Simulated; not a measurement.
# How far is this SnGe5 from the hull?

All numbers below come from DFT PBE, scalar-relativistic, plane waves, PAW. Settings: cutoff 420 eV, Γ-centred meshes spaced at most about 0.3 Å⁻¹, and about 0.25 Å⁻¹ or finer for metals (2π included), Gaussian smearing. No spin polarisation.

Formation energies are uncorrected and refer to the elements' standard structures at the same level. The references include grey tin.

All energies are static (0 K, no zero-point motion).

The competitors are the elements and 3 reference phases of this chemical system (from databases or known types: Sn3Ge, SnGe, SnGe2), relaxed at the same level; other known phases may be missing.

The candidate was reached from: random cell.

```cif
data_structure
_symmetry_space_group_name_H-M 'P-62m'
_symmetry_Int_Tables_number 189
_cell_length_a 7.8990
_cell_length_b 7.8990
_cell_length_c 2.8462
_cell_angle_alpha 90.000
_cell_angle_beta 90.000
_cell_angle_gamma 120.000
_cell_volume 153.79
loop_
_atom_site_label
_atom_site_type_symbol
_atom_site_symmetry_multiplicity
_atom_site_Wyckoff_symbol
_atom_site_fract_x
_atom_site_fract_y
_atom_site_fract_z
_atom_site_occupancy
Sn1 Sn 1 a 0.00000 0.00000 0.00000 1
Ge1 Ge 3 f 0.64691 0.00000 0.00000 1
Ge2 Ge 2 c 0.33333 0.66667 0.00000 1
```

Question: Where does it stand against these competitors?

Answer: Not stable. Its formation energy is 0.293 eV/atom. The lowest competing mixture at this composition is this:

```
phase  space group   source  share of atoms  ΔE_f (eV/atom)
   Sn            -  element          0.1667           0.000
   Ge            -  element          0.8333         -0.0032
```

The lowest database cell of Ge (-0.0032) lies slightly below the reference, hence the non-zero entry.

The mixture lies at -0.003 eV/atom, and the candidate lies 0.30 eV/atom above it. The candidate matches no cell in the subsets of the Crystallography Open Database and the Materials Project at hand. The margin is far too high for a likely synthesis.
